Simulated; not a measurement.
VC:
```yaml
crystal:
  lattice:
    - [0.00000, 2.04379, 2.04379]
    - [2.04379, 0.00000, 2.04379]
    - [2.04379, 2.04379, 0.00000]
  atoms:
    - { symbol: V, position: [0.00000, 0.00000, 0.00000] }
    - { symbol: C, position: [0.50000, 0.50000, 0.50000] }
```

Relaxed with LDA.

Problem. Decompose the optical modes at the zone centre into irreducible representations, and say which are infrared and Raman allowed.

Solution. Point group m-3m: Γ_opt = T1u. Infrared: T1u. Raman: none.

Problem. Assign frequencies (DFPT, LDA in a plane-wave PAW code).

Solution. T1u 586 cm⁻¹.

Space group Fm-3m (rock salt). The LDA relaxation kept the symmetry of its start; of distortions, only those at the zone centre were tested. No spin polarisation was allowed. As this level gives no gap, phonon frequencies hold no LO–TO term and depend on the k-mesh and smearing (Fermi–Dirac, 0.1 eV here).

Potentials: the later of the program's two PAW sets.
